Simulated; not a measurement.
Consider the following.

CoNiN₂:
```
CELL_PARAMETERS angstrom
      1.35449     0.78202     5.70863
     -1.35449     0.78202     5.70863
      0.00000    -1.56403     5.70863
ATOMIC_POSITIONS crystal
  Co 0.50000 0.50000 0.50000
  Ni 0.00000 0.00000 0.00000
  N  0.89596 0.89596 0.89596
  N  0.10404 0.10404 0.10404
```
The run is spin-polarised; directions of the spins, atom by atom: ↓ 0 0 0.

This is the r²SCAN-relaxed structure.

Task: All from the unnamed program at the r²SCAN level (PAW), unless another level is named. Predict the electronic character.

Result: metallic (no gap).

Task: Next, the density of states at the Fermi level?

Result: 0.65 states/eV per atom (mean over ±0.08 eV).

Task: Next, the formation energy from the elements (no fitted shifts)?

Result: 0.43 eV/atom.

Space group R-3m. The start of the workflow was typed in or built on a structure type; neither database checked (COD, Materials Project) lists it. Its standing as an ambient phase is unchecked. The cell was relaxed with r²SCAN under the symmetry of its start; its stability against distortions is not shown here. Magnetic state: ferromagnetic, the only order run, not a proven ground state. Its formation energy is positive at this level, so the cell may be metastable or incomplete. Other orbital occupations within this spin state were not tried. No Hubbard U is applied. The references are the lowest solids computed at this level, not always the standard phases (solids in place of the gases).

Potentials: the earlier of the program's two PAW sets.
